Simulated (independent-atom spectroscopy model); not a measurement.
## X-ray reflectivity of ZnSe / Al₂O₃

Calculated: specular X-ray reflectivity by Parratt recursion with Névot-Croce roughness and Henke factors; no beam divergence or background; θ is the grazing angle of incidence, not 2θ. Photon energy 8047.8 eV; layers from the top.

```tsv
layer	density (g/cm³)	thickness (nm)	roughness of its top (nm)
ZnSe	4.75	2.85	0.25
Al₂O₃	3.95	substrate	0.39
```

```
θ (°)  log₁₀ R
  0.1    -0.01
 0.15    -0.01
  0.2    -0.02
 0.25    -0.03
  0.3    -0.53
 0.35    -1.14
  0.4    -1.49
 0.45    -1.77
  0.5    -1.99
 0.55    -2.18
  0.6    -2.35
 0.65    -2.51
  0.7    -2.65
 0.75    -2.78
  0.8    -2.90
 0.85    -3.01
  0.9    -3.12
 0.95    -3.22
    1    -3.32
 1.05    -3.42
  1.1    -3.51
 1.15    -3.61
  1.2    -3.69
 1.25    -3.78
  1.3    -3.86
 1.35    -3.94
  1.4    -4.02
 1.45    -4.10
  1.5    -4.17
 1.55    -4.24
  1.6    -4.31
 1.65    -4.37
  1.7    -4.43
 1.75    -4.49
  1.8    -4.55
 1.85    -4.60
  1.9    -4.66
 1.95    -4.71
    2    -4.76
 2.05    -4.81
  2.1    -4.86
 2.15    -4.91
  2.2    -4.96
 2.25    -5.00
  2.3    -5.05
 2.35    -5.10
  2.4    -5.15
 2.45    -5.20
  2.5    -5.25
 2.55    -5.30
  2.6    -5.35
 2.65    -5.40
  2.7    -5.45
 2.75    -5.50
  2.8    -5.55
 2.85    -5.60
  2.9    -5.65
 2.95    -5.70
    3    -5.75
 3.05    -5.79
```

The reflectivity stays below one half from 0.3° on. Away from its ends the grid shows no minima deeper than 0.02 in log₁₀ R, and log₁₀ R is -5.8 at 3.05°.
